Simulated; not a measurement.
**Calculated ²⁰⁹Bi NMR of the central transition for LiBiB₂O₆**

Cell: a computed structure from the Materials Project (it need not be an observed phase), taken as it stands.

Space group P2_1/c (No. 14); a = 4.6209, b = 5.9867, c = 9.0812 Å, β = 117.79°.

```csv
site,Wyckoff,site symmetry,x,y,z
Li,2b,-1,0.5000,0.5000,0.5000
B,4e,1,0.7357,0.1389,0.7404
Bi,2c,-1,0.0000,0.5000,0.0000
O9,4e,1,0.0111,0.4459,0.2374
O10,4e,1,0.7575,0.1879,0.8953
O11,4e,1,0.4538,0.1837,0.5939
```

One atom of each set is listed.

All values are calculated (DFT, PBE, plane waves and PAW, scalar-relativistic, 420 eV cutoff, Γ-centred 5×4×3 k-points, Fermi–Dirac smearing 0.02 eV), not measured.

²⁰⁹Bi has I = 9/2 and Q = -516.0 mb (Pyykkö 2018); at 7.05 T its Larmor frequency is ν₀ = 49.1 MHz (from the bare nuclear moment; shielding lowers the observed one by a per cent or two). Only the quadrupole interaction is simulated: positions count from each site's isotropic chemical shift, and shift anisotropy, dipolar and J coupling are left out.

(1) Give C_Q, η, the quadrupolar product P_Q = |C_Q|(1 + η²/3)^½, the second-order isotropic shift and the breadth of the pattern (static powder) for each Bi site.

## Answers

(1) 

```csv
site,first shell,C_Q (MHz),η,P_Q (MHz),δ_QIS (ppm),breadth (kHz)
Bi,6 O at 2.16 Å,102,0.98,117,-7948,2926
```

δ_QIS = −(ν_Q²/30ν₀²)[I(I+1) − 3/4](1 + η²/3) × 10⁶ ppm with ν_Q = 3|C_Q|/[2I(2I−1)]; it falls as 1/B₀² in ppm, and the breadth as 1/B₀ in kHz.

Spin–orbit coupling is left out, which by the program's warning shifts gradients at and beside Bi by some per cent, and by up to a factor of two. Newer work puts Q(²⁰⁹Bi) near −420 mb, which would lower these couplings by about a fifth.

Hardware: 1 thread of Arm Neoverse V1 (aarch64; 8 cores open to the job, memory cap 2.5 GiB, no GPU), a shared host with a load of 1.3 a core. Wall time 48 s, CPU time 48 s, peak memory 0.71 GiB.
